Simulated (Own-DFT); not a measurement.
# What random displacements cost in twinned zincblende GaAs, 48 atoms (As24Ga24)

Calculated results; nothing here was measured. They come from Own-DFT, an in-house plane-wave density functional program, since retired, whose code no person has reviewed. Each row is one single-point run on a periodic cell that was not relaxed, without spin or spin-orbit coupling.

Settings of every run: PBE; PseudoDojo norm-conserving scalar-relativistic files; cutoff 42 hartree; 4 x 4 x 2 k mesh centred on Gamma; Fermi-Dirac smearing of 0.1 eV.

Known limits: forces on such cells moved up to 12 meV/angstrom on a denser k mesh; stress not checked against mesh or cutoff.

Cell vectors in Å: (5.653, -5.653, 0.000); (0.000, 5.653, -5.653); (11.307, 11.307, 11.307). In each run every atom was moved at random and independently from its ideal site; u is the rms move along one axis. E is the free energy for each atom above the fitted value at u = 0, and F the rms of the force components.

```
run   u (Å)  E (meV/atom)  F (eV/Å)  largest force (eV/Å)  P (GPa)
  1  0.0300          14.2     0.360                  1.28     3.56
  2  0.0315             ?         ?                     ?        ?
  3  0.0327          17.9     0.425                  1.17     3.62
  4  0.0566          53.5     0.775                  3.01     4.14
  5  0.0599          59.9     0.799                  2.57     4.20
  6  0.0631          68.4     0.914                  3.77     4.26
  7  0.0900         116.5     1.100                  4.19     4.84
  8  0.0943         157.3     1.523                  5.50     5.54
  9  0.1073         187.6     1.416                  4.70     6.09
```

## Worked fit

For small independent moves the energy grows as E = (3/2) K u², with K the mean stiffness felt by one atom. The runs with u up to 0.11 Å give K = 11.0 ± 0.4 eV/Å², with residuals divided by u² + 0.0006 Å², since the noise grows with the moves. The scatter is 3.0 meV/atom at u = 0.05 Å. The forces follow F = G u with G = 13.6 eV/Å²; no force at u = 0 is resolved. G exceeds K because the moves of its neighbours add to the force on an atom, and stiffness differs between atoms. The pressure follows P = 3.36 + 228 u² GPa: at fixed volume, shortened bonds push harder than stretched ones pull.

## Withheld run

Question: what energy and rms force should run 2 give?

The fit gives 16 ± 2 meV/atom and about 0.43 eV/Å. The calculation gave 17.8 meV/atom and 0.428 eV/Å.
